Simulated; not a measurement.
# CaCd2: settings compared

The input file (plane waves):

```yaml
crystal:
  lattice:
    - [4.782041, 0.0, 0.0]
    - [0.0, 4.782041, 0.0]
    - [0.0, 0.0, 3.1502]
  atoms:
    - { symbol: Ca, position: [0.0, 0.0, 0.0] }
    - { symbol: Cd, position: [0.0, 0.5, 0.5] }
    - { symbol: Cd, position: [0.5, 0.0, 0.5] }
  symmetry: { tolerance: 0.0003 }
kpoints:
  mp_grid: { grid: [4, 4, 6], shift: [0, 0, 0] }
magnetization:
  spin_polarized: false
scf:
  occupations: { method: fermi_dirac, width: 0.1208 }
hamiltonian:
  pseudopotentials: { kind: paw }
  xc: pbe
basis:
  ecutwfc: 420
output:
  forces: true
  stress: true
  eigenvalues: true
relax:
  max_steps: 40
  cell: {}
```

Run with:

```bash
dft run input.yaml --threads 1 --pin off --max-ram 2560MiB --backend cpu --events-out ev --progress --plain --runs-dir out
```

Origin of the cell: a known structure type with other elements, at an estimated volume, so it need not be a known compound.

Output of this run (shortened):

```
Pseudopotentials: kind: paw
Pseudopotential: Ca, paw, valence charge 10, recommended cutoff 420 eV (normal), Ca.paw
Pseudopotential: Cd, paw, valence charge 20, recommended cutoff 420 eV (normal), Cd.paw
Functional definition: PBE
  exchange = pbe_x(kappa = kappa, mu = beta*pi^2/3)
  correlation = pbe_c(beta = beta)
Crystal: 3 atoms, lattice volume = 72.039 Å³
Basis set: ecut = 420 eV, 1427 PW (Γ), exchange–correlation on 64×64×48 points (8 copies of the dense FFT grid, shifted against one another)
Bands: 30, of which v1, the nominal top of the filled ones, is band 25 counted from 1 (24 counted from 0)
Symmetry: 16 space group operations
Space group: P4/mmm (ITA 123), of the structure as read, at distance tolerance 1.2e-3 Å
k-points: 24 of 96
[… 4 lines left out …]
Initial density: superposition of atomic densities (neutral atoms: chi_scale 0, normalization atom), corrected by the library's trained network
Functional: x = pbe(κ = 0.804, μ = 0.219515), c = pbe(β = 0.066725)
SCF iter   1: F=—  HF=-18324.482806 eV  Δρ=2.25e-3  dr2=8.28e-3
SCF iter   2: F=—  HF=-18324.481290 eV  Δρ=1.43e-3  dr2=1.23e-3
SCF iter   3: F=—  HF=-18324.481498 eV  Δρ=1.16e-3  dr2=9.26e-4
SCF iter   4: F=—  HF=-18324.481242 eV  Δρ=2.44e-4  dr2=6.75e-5
SCF iter   5: F=—  HF=-18324.481239 eV  Δρ=6.85e-5  dr2=3.89e-6
SCF iter   6: F=—  HF=-18324.481240 eV  Δρ=1.68e-5  dr2=3.35e-7
SCF iter   7: F=-18324.481240 eV  HF=-18324.481240 eV  Δρ=3.52e-6  dr2=9.62e-9
relax step   1: F+E_penalty+E_count = -18324.481240 eV  Δ(F+E_penalty+E_count) = +0.000e0 eV  max|allowed force component| = 0.0 eV/Å  Δτ_max = 0.0000 Å  P = +16.268 GPa  Ω = 72.039 Å³  (7 SC […]
relax step   2: F+E_penalty+E_count = -18325.189826 eV  Δ(F+E_penalty+E_count) = -7.086e-1 eV  max|allowed force component| = 0.0 eV/Å  Δτ_max = 0.0000 Å  P = +8.518 GPa  Ω = 81.341 Å³  energ […]
relax step   3: F+E_penalty+E_count = -18325.544416 eV  Δ(F+E_penalty+E_count) = -3.546e-1 eV  max|allowed force component| = 0.0 eV/Å  Δτ_max = 0.0000 Å  P = +3.871 GPa  Ω = 90.462 Å³  energ […]
relax step   4: F+E_penalty+E_count = -18325.673422 eV  Δ(F+E_penalty+E_count) = -1.290e-1 eV  max|allowed force component| = 0.0 eV/Å  Δτ_max = 0.0000 Å  P = +0.937 GPa  Ω = 98.248 Å³  energ […]
relax step   5: F+E_penalty+E_count = -18325.690990 eV  Δ(F+E_penalty+E_count) = -1.757e-2 eV  max|allowed force component| = 0.0 eV/Å  Δτ_max = 0.0000 Å  P = -0.305 GPa  Ω = 101.262 Å³  ener […]
[… 20 lines left out …]
relax step  26: F+E_penalty+E_count = -18326.144729 eV  Δ(F+E_penalty+E_count) = -1.088e-2 eV  max|allowed force component| = 0.0 eV/Å  Δτ_max = 0.0000 Å  P = -0.460 GPa  Ω = 95.430 Å³  energ […]
relax step  27: F+E_penalty+E_count = -18326.148056 eV  Δ(F+E_penalty+E_count) = -3.326e-3 eV  max|allowed force component| = 0.0 eV/Å  Δτ_max = 0.0000 Å  P = -0.018 GPa  Ω = 93.912 Å³  energ […]
relax step  28: F+E_penalty+E_count = -18326.148723 eV  Δ(F+E_penalty+E_count) = -6.676e-4 eV  max|allowed force component| = 0.0 eV/Å  Δτ_max = 0.0000 Å  P = -0.011 GPa  Ω = 93.912 Å³  stress off target by 5.12e-2 GPa […]
relax step  29: F+E_penalty+E_count = -18326.148769 eV  Δ(F+E_penalty+E_count) = -4.538e-5 eV  max|allowed force component| = 0.0 eV/Å  Δτ_max = 0.0000 Å  P = +0.000 GPa  Ω = 93.881 Å³  energ […]
relax step  30: F+E_penalty+E_count = -18326.148766 eV  Δ(F+E_penalty+E_count) = +2.054e-6 eV  max|allowed force component| = 0.0 eV/Å  Δτ_max = 0.0000 Å  P = +0.000 GPa  Ω = 93.881 Å³  stress off target by 1.02e-2 GPa […]
SCF 30 converged in 5 iterations: F = -18326.148766 eV  dr2 = 5.54e-12
basis re-selected at this cell: Δ(F+E_penalty+E_count) = +2.054e-6 eV, ΔP = -0.000 GPa vs the last step (what re-selecting the basis moved, of the pressure what is left beyond the Pulay corre […]
SCF converged after 5 iterations
Free energy (F): -18326.148766 eV
Harris-Foulkes:  -18326.148766 eV  (|F-HF|=3.64e-12)
Internal energy: -18326.065275 eV  (E = F + TS)
E sigma→0 (E₀):  -18326.107021 eV
Entropy (-TS):   -0.083491 eV (-27.830 meV/atom)
Fermi energy:    8.441892 eV
--- Per-component energies (eV) ---
  E_band       = -1163.700830
  E_kinetic    = 1285.606461
  E_local      = -8951.325601  (includes V_loc(G=0)·N_el)
  E_nonlocal   = 126.155644
  E_hartree    = 4064.768290
  E_xc         = -490.391792
  E_vxc        = -613.984933  (∫ρ·V_xc dr)
  E_paw        = -9021.323358  (= ΣΔE_a)
  E_vpaw       = -1139.689222  (= ΣTr[D̂ρ^β])
  E_aug_tail   = 0.000022  (compensation charges beyond the density's cutoff)
  E_ewald      = -5339.554940
  E_smearing   = -0.083491  (= −TS)
  Σ components = -18326.148766   (vs F -18326.148766, Δ=0.00e0)
--- Forces (eV/Å), atoms counted from 1 ---
  atom   1  Ca     0.000000    -0.000000     0.000000
  atom   2  Cd     0.000000     0.000000     0.000000
  atom   3  Cd    -0.000000    -0.000000     0.000000
  max |Σ_I F_I| component: 0.0 eV/Å
--- Stress (GPa, compression-positive) ---
       -0.005077       0.000000       0.000000
        0.000000      -0.005077       0.000000
        0.000000       0.000000       0.010185
  P = ⅓ Tr σ = 0.0000 GPa (0.000 kbar)
--- Relaxed structure (26 steps of the walk, 24 accepted, 4 SCFs on fresh bases) ---
  F+E_penalty+E_count = -18326.148766 eV   max|allowed force component| = 0.0 eV/Å   (the final SCF, on the basis selected at the relaxed cell)
  cell:  # Å, volume = 93.8813 Å³
    - [4.242800, 0.0, 0.0]
    - [0.0, 4.242800, 0.0]
    - [0.0, 0.0, 5.215235]
  atoms:
    - { symbol: Ca, position: [0.0, 0.0, 0.0] }
    - { symbol: Cd, position: [0.0, 0.5, 0.500000] }
    - { symbol: Cd, position: [0.5, 0.0, 0.500000] }
```

The same input was run again with these changes:

1. `scf.occupations.width` 0.1208 → default; `scf.occupations.method` fermi_dirac → tetrahedron; `accuracy` default → medium
2. `basis.ecutwfc` 420 → "400 eV"; `crystal.symmetry` { tolerance: 0.0003 } → { detect: false }; `kpoints.mp_grid.shift` [0, 0, 0] → [0.5, 0.5, 0.5]
3. `scf.occupations.method` fermi_dirac → cold; `scf.occupations.width` 0.1208 → 0.3
4. `kpoints.mp_grid.shift` [0, 0, 0] → [0.5, 0.5, 0.5]

```
 run        end  SCF iterations  volume (Å³/atom)  max force component (eV/Å)  moment (μB)  ΔE(σ→0) (meV/atom)
base  converged             182             31.29                       0.000            –                   0
   1  converged             260             31.42                       0.000            –                3.81
   2  converged             185             26.39                       0.001            –             -239.58
   3  converged             155             31.22                       0.000            –                0.52
   4  converged             193             31.42                       0.000            –               12.27
```

Energies are compared only where functional, datasets, charge and starting cell are the same.

Run 2 relaxed to another structure than the base run, so its differences aren't those of the setting alone.

Caveats of the base run: no dispersion correction, so spacings can come out too large where layers or molecules are weakly bound; the k mesh is coarse if the cell is a metal; the relaxation held the start's symmetry, so the end may be a saddle point.

Run 1: forces and stress under tetrahedra may miss the slope of the energy.
Run 2: the cutoff lies below the datasets' advice; the program displaced the start to leave a saddle point.
Run 3: wide smearing.

The base run took 100 s of wall time on 1 CPU thread(s) of a shared host, from the program's own first density.
